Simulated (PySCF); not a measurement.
# HClSi (SMILES [SiH]Cl): properties at several levels of theory

**Molecular properties.** Dipole moment: 1.12 D (CAM-B3LYP/def2-TZVPD, PySCF) [1]. Dipole moment: 1.32 D (HF/def2-TZVPD, PySCF) [2]. Dipole moment: 1.19 D (M06-2X/def2-TZVPD, PySCF) [1]. Dipole moment: 0.94 D (PBE/def2-TZVPD, PySCF) [2]. Dipole moment: 0.95 D (r2SCAN/def2-TZVPD, PySCF) [2]. Highest occupied level: -8.32 eV (CAM-B3LYP/def2-TZVPD, PySCF) [1]. Highest occupied level: -9.56 eV (HF/def2-TZVPD, PySCF) [2]. Highest occupied level: -8.05 eV (M06-2X/def2-TZVPD, PySCF) [1]. Highest occupied level: -5.98 eV (PBE/def2-TZVPD, PySCF) [2]. Highest occupied level: -6.18 eV (r2SCAN/def2-TZVPD, PySCF) [2]. Mean static polarisability: 46.5 bohr³ (CAM-B3LYP/def2-TZVPD, PySCF) [1]. Mean static polarisability: 45.3 bohr³ (HF/def2-TZVPD, PySCF) [2]. Mean static polarisability: 46.1 bohr³ (M06-2X/def2-TZVPD, PySCF) [1]. Mean static polarisability: 48.5 bohr³ (PBE/def2-TZVPD, PySCF) [2]. Mean static polarisability: 47.4 bohr³ (r2SCAN/def2-TZVPD, PySCF) [2]. Orbital gap: 6.42 eV (CAM-B3LYP/def2-TZVPD, PySCF) [1]. Orbital gap: 9.68 eV (HF/def2-TZVPD, PySCF) [2]. Orbital gap: 5.95 eV (M06-2X/def2-TZVPD, PySCF) [1]. Orbital gap: 2.09 eV (PBE/def2-TZVPD, PySCF) [2]. Orbital gap: 2.42 eV (r2SCAN/def2-TZVPD, PySCF) [2].

[1] gas phase, geometry r2SCAN-D4/def2-TZVP. [2] gas phase, geometry PBE-D3(BJ)/def2-TZVP.

Each value carries the errors of the level beside it; levels differ from row to row.
